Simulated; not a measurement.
HgO:
```
CELL_PARAMETERS angstrom
      3.80964     0.00000     0.00000
     -1.90482     3.29925     0.00000
      0.00000     0.00000     9.01365
ATOMIC_POSITIONS crystal
  Hg 0.79250 0.79250 0.00000
  Hg 0.20750 0.00000 0.66667
  Hg 0.00000 0.20750 0.33333
  O  0.41446 0.41446 0.50000
  O  0.58554 0.00000 0.16667
  O  0.00000 0.58554 0.83333
```

Relaxed with PBE. Special points in fractions of this cell's reciprocal vectors: Γ (0.000, 0.000, 0.000); M (0.500, 0.000, 0.000); K (0.333, 0.333, 0.000); A (0.000, 0.000, 0.500); L (0.500, 0.000, 0.500); H (0.333, 0.333, 0.500).

Task: List the band energies nearest the valence-band maximum at these points for the unnamed program at the PBE level (PAW).

Result: In eV from the valence-band maximum; about four levels below and three above (degenerate sets whole), none deeper than 8.9 eV; points with the same levels are listed once.

```
k                          below           above
-  -----------------------------  --------------
Γ  -1.43 -1.43 -0.19 -0.12 -0.12  1.62 3.72 3.72
M        -1.38 -0.58 -0.34 -0.26  3.64 3.93 4.20
K  -1.85 -1.85 -0.60 -0.51 -0.51  4.20 4.77 4.77
A  -1.24 -1.24 -0.43 -0.06 -0.06  2.30 2.30 4.28
L        -1.27 -0.88 -0.53 -0.22  3.29 4.19 4.21
H        -1.66 -0.92 -0.92 -0.31  4.35 4.35 5.08
```

Space group P3_221. The first step of the workflow began from a Materials Project structure, measured or hypothetical; the Crystallography Open Database copy checked does not list it. COD files the formula under space group No. 44, 62, so this cell is another polymorph or a model. Its standing as an ambient phase is unchecked. The cell was relaxed with PBE under the symmetry of its start; its stability against distortions is not shown here. A crystal of weakly bound chains computed without a dispersion correction: the cell and the soft elastic constants depend strongly on that. Scalar-relativistic: spin–orbit coupling is off unless named, which matters more the heavier the elements.

Potentials: the later of the program's two PAW sets.
